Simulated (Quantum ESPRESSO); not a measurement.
# Band energies of AlH$_{3}$

```
CELL_PARAMETERS angstrom
      2.20370     1.27231     3.90353
     -2.20370     1.27231     3.90353
      0.00000    -2.54461     3.90353
ATOMIC_POSITIONS crystal
  H  0.38262 0.75000 0.11738
  H  0.61738 0.25000 0.88262
  H  0.11738 0.38262 0.75000
  H  0.88262 0.61738 0.25000
  H  0.75000 0.11738 0.38262
  H  0.25000 0.88262 0.61738
  Al 0.50000 0.50000 0.50000
  Al 0.00000 0.00000 0.00000
```

norm-conserving LDA (Quantum ESPRESSO, 74 Ry, scalar-relativistic); path ΓLB1,BZΓX,QFP1Z,LP; energies in eV from the valence-band maximum.

```csv
k (1/Å),point,band 2,band 3,band 4,band 5,band 6,band 7,band 8,band 9
0.00,Γ,-2.43,-1.75,-1.75,-0.06,-0.06,2.13,5.63,5.75
0.22,,-2.58,-2.22,-1.80,-0.28,-0.16,2.54,5.49,5.50
0.65,,-5.24,-1.94,-1.85,-1.23,-0.96,3.46,4.19,6.49
0.87,L,-6.52,-1.74,-1.74,-1.39,-1.39,3.74,3.74,7.46
1.09,,-6.38,-2.40,-2.40,-1.19,-1.19,4.50,4.50,7.30
1.54,B1,-5.69,-4.12,-4.12,-0.68,-0.68,5.68,5.68,8.30
1.54,B,-5.69,-4.12,-4.12,-0.68,-0.68,5.68,5.68,8.30
1.73,,-5.98,-3.75,-3.75,-0.56,-0.56,5.57,5.57,7.81
2.10,,-6.71,-2.02,-2.02,-0.79,-0.79,5.00,5.00,7.46
2.29,Z,-6.81,-1.26,-1.26,-1.26,-1.26,4.67,4.67,8.22
2.69,,-4.35,-1.67,-1.67,-0.51,-0.51,3.69,5.92,6.10
3.10,Γ,-2.43,-1.75,-1.75,-0.06,-0.06,2.13,5.63,5.75
3.45,,-3.01,-2.48,-1.89,-0.62,-0.36,2.95,5.21,5.57
3.80,,-4.80,-3.47,-1.86,-1.37,-0.90,4.36,5.31,6.64
4.15,X,-5.53,-4.36,-2.86,-2.19,-0.08,5.96,6.22,6.60
4.15,Q,-5.53,-4.36,-2.86,-2.19,-0.08,5.96,6.22,6.60
4.52,F,-4.73,-3.71,-3.26,-3.13,-0.11,5.38,7.48,7.69
4.52,P1,-5.55,-4.45,-2.85,-1.74,-0.08,4.97,6.62,6.85
4.68,,-6.09,-3.92,-2.62,-1.36,-0.11,5.25,6.34,6.56
5.01,,-6.73,-2.00,-1.79,-0.96,-0.74,4.91,4.94,7.37
5.17,Z,-6.81,-1.26,-1.26,-1.26,-1.26,4.67,4.67,8.22
5.17,L,-6.52,-1.74,-1.74,-1.39,-1.39,3.74,3.74,7.46
5.45,,-6.27,-3.18,-2.38,-1.34,-0.39,4.06,4.89,6.71
5.73,P,-5.55,-4.45,-2.85,-1.74,-0.08,4.97,6.62,6.85
```

The LDA gap is 2.13 eV; at least one edge lies off the plotted path, at a point of the SCF mesh. The smallest direct gap is 2.19 eV.

Geometry of the Materials Project entry, not relaxed at this level.
